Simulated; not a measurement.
Problem. Ga in space group Cmcm (No. 63; Ga on 8g) is relaxed with plane-wave PAW LDA. What lattice parameters of the conventional cell result?

Solution. a = 7.538 Å, b = 4.512 Å, c = 4.504 Å.

Problem. Give the free coordinates with the occupied sites.

Solution. In one choice of origin and axes:

```tsv
atom	site	symmetry	x	y	z
Ga	8g	..m	0.1626	0.1713	0.2500
```

The workflow started from a Materials Project entry (that database holds measured and hypothetical structures alike); the Crystallography Open Database files this formula in space group No. 63, but the cells were not matched. It is not the phase usual at ambient conditions (space group No. 64). Symmetry was held in the LDA relaxation; of distortions, only those at the zone centre were tested. Axis ratios of metals converge slowly with the k-mesh, so a and c are less sure than the volume.

Potentials: the earlier of the program's two PAW sets. The files were generated under PBE; for other functionals the program regenerates the frozen cores, and for LDA and PBEsol the local potential too.
